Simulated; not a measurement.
Input and command of a calculation (plane waves; scalar-relativistic PAW potentials unless the input names others):

```yaml
crystal:
  lattice:
    - [4.5738010174, 0.0, 0.0]
    - [0.0, 4.5738010174, 0.0]
    - [0.0, 0.0, 3.232065594]
  atoms:
    - { symbol: Nb, position: [0.0, 0.5, 0.5] }
    - { symbol: Nb, position: [0.5, 0.0, 0.5] }
    - { symbol: Nb, position: [0.5, 0.5, 0.0] }
    - { symbol: Ru, position: [0.0, 0.0, 0.0] }
basis:
  ecutwfc: 420
kpoints:
  mp_grid: { grid: [10, 10, 14] }
hamiltonian:
  xc: pbe
scf:
  occupations: { method: gaussian, width: 0.1 }
  max_iter: 50
output:
  forces: true
  eigenvalues: true
  stress: true
relax:
  adjacent_minimum: "off"
  f_tol: 0.01
  max_steps: 1
  cell: { stress_tol: 0.05 }
```

```bash
dft run input.yaml --threads 1 --pin off --max-ram 2560MiB --backend cpu --events-out ev --progress --plain --runs-dir out
```

Abridged log:
```
The last accepted step is kept in <dir> (removed where the run ends without a failure and the disk answers)
Pseudopotentials: kind: paw
Pseudopotential: Nb, paw, valence charge 13, recommended cutoff 420 eV (normal)
Pseudopotential: Ru, paw, valence charge 16, recommended cutoff 420 eV (normal)
Functional definition: PBE
Crystal: 4 atoms, lattice volume = 67.614 Å³
Basis set: ecut = 420 eV, 1347 PW (Γ), exchange–correlation on 64×64×48 points (8 copies of the dense FFT grid, shifted against one another)
Bands: 33, of which v1, the nominal top of the filled ones, is band 28 counted from 1 (27 counted from 0)
Symmetry: 16 space group operations
Space group: P4/mmm (ITA 123), of the structure as read, at distance tolerance 4.1e-5 Å
k-points: 168 of 1400
Initial density: superposition of atomic densities (neutral atoms: chi_scale 0, normalization atom), corrected by the library's trained network
Initial wavefunctions: pseudopotential atomic-orbital guess
Functional: x = pbe(κ = 0.804, μ = 0.21951497), c = pbe(β = 0.06672455)
SCF iter   1: F=—  HF=-19536.410364 eV  |F-HF|=—  |Δ(HF+E_count)|=         —  Δρ=7.21e-3  dr2=8.70e-2  ethr=1.77e-3  ⟨swp⟩=4.8  Hψ=17974  notcnv=0
SCF iter   2: F=—  HF=-19536.404214 eV  |F-HF|=—  |Δ(HF+E_count)|=   6.15e-3  Δρ=3.61e-3  dr2=2.40e-2  ethr=1.58e-4  ⟨swp⟩=1.0  Hψ=6888  notcnv=0  defer=1
SCF iter   3: F=—  HF=-19536.400424 eV  |F-HF|=—  |Δ(HF+E_count)|=   3.79e-3  Δρ=6.38e-4  dr2=5.59e-4  ethr=4.37e-5  ⟨swp⟩=1.9  Hψ=6201  notcnv=0  defer=1
SCF iter   4: F=—  HF=-19536.400288 eV  |F-HF|=—  |Δ(HF+E_count)|=   1.36e-4  Δρ=1.24e-4  dr2=1.28e-5  ethr=1.02e-6  ⟨swp⟩=2.0  Hψ=7578  notcnv=0  defer=1
SCF iter   5: F=—  HF=-19536.400332 eV  |F-HF|=—  |Δ(HF+E_count)|=   4.35e-5  Δρ=3.94e-5  dr2=1.46e-6  ethr=2.33e-8  ⟨swp⟩=2.1  Hψ=9605  notcnv=0  defer=1
SCF iter   6: F=—  HF=-19536.400332 eV  |F-HF|=—  |Δ(HF+E_count)|=   1.27e-7  Δρ=9.79e-6  dr2=6.61e-8  ethr=2.66e-9  ⟨swp⟩=2.0  Hψ=6681  notcnv=0  defer=1
SCF iter   7: F=—  HF=-19536.400332 eV  |F-HF|=—  |Δ(HF+E_count)|=   5.24e-9  Δρ=2.68e-6  dr2=6.87e-9  ethr=1.20e-10  ⟨swp⟩=2.4  Hψ=8890  notcnv=0  defer=1
SCF iter   8: F=—  HF=-19536.400332 eV  |F-HF|=—  |Δ(HF+E_count)|=   1.07e-9  Δρ=5.85e-7  dr2=2.84e-10  ethr=1.25e-11  ⟨swp⟩=2.0  Hψ=8066  notcnv=0  defer=1
SCF iter   9: F=-19536.400332 eV  HF=-19536.400332 eV  |F-HF|=0.00e0  |Δ(HF+E_count)|=  2.18e-11  Δρ=9.02e-8  dr2=5.62e-12  ethr=1.00e-12  ⟨swp⟩=6.5  Hψ=21385  notcnv=0
SCF 1 converged in 9 iterations: F = -19536.400332 eV  dr2 = 5.62e-12
relax step   1: F+E_penalty+E_count = -19536.40033161 eV  Δ(F+E_penalty+E_count) = +0.000e0 eV  max|allowed force component| = 3.648e-29 eV/Å  Δτ_max = 0.0000 Å  P = -0.406 GPa  Ω = 67.614 Å³  (9 SCF iters, accepted)
Step failed. What follows is not a result of the run: it is the report of the last solve that finished, which converged after 9 SCF iterations.
Free energy (F): -19536.400332 eV
Harris-Foulkes:  -19536.400332 eV  (|F-HF|=0.00e0)
Internal energy: -19536.390718 eV  (E = F + TS)
E sigma→0 (E₀):  -19536.395525 eV
Entropy (-TS):   -0.009614 eV (-2.403 meV/atom)
Fermi energy:    19.184814 eV
--- Forces (eV/Å), atoms counted from 1 ---
  atom   1  Nb     0.00000000     0.00000000     0.00000000
  atom   2  Nb     0.00000000     0.00000000     0.00000000
  atom   3  Nb     0.00000000     0.00000000     0.00000000
  atom   4  Ru     0.00000000     0.00000000     0.00000000
--- Stress (GPa, compression-positive) ---
       -0.260289       0.000000       0.000000
        0.000000      -0.260289       0.000000
        0.000000       0.000000      -0.697504
  P = ⅓ Tr σ = -0.4060 GPa (-4.060 kbar)
End of that report.
this run last wrote the structure of step 1 to <dir>
```

Q: What is wrong with this input?

A: The fault is too few relaxation steps (relax.max_steps: 80 → 1, the first being the value of the sound run). Setting it back cures it. The log, from which this was withheld above, says: «Error: variable-cell relaxation did not converge after 1 steps: max|allowed force component| = 3.65e-29 eV/Å (threshold 1.0e-2), largest principal stress residual = 6.98e-1 GPa on the free part of the cell (threshold 5.0e-2). Raise `relax.max_steps` over both its present limit and 1, loosen the thresholds …» The run stopped without converging. A reference run from the same start on usual settings converged, and the end of its own relaxation has pressure 0.00 GPa, largest force 0.000 eV/Å, no gap on the mesh.

Time: 20 s on 1 thread of Arm Neoverse V2, with other jobs on the host, peak memory 0.53 GiB.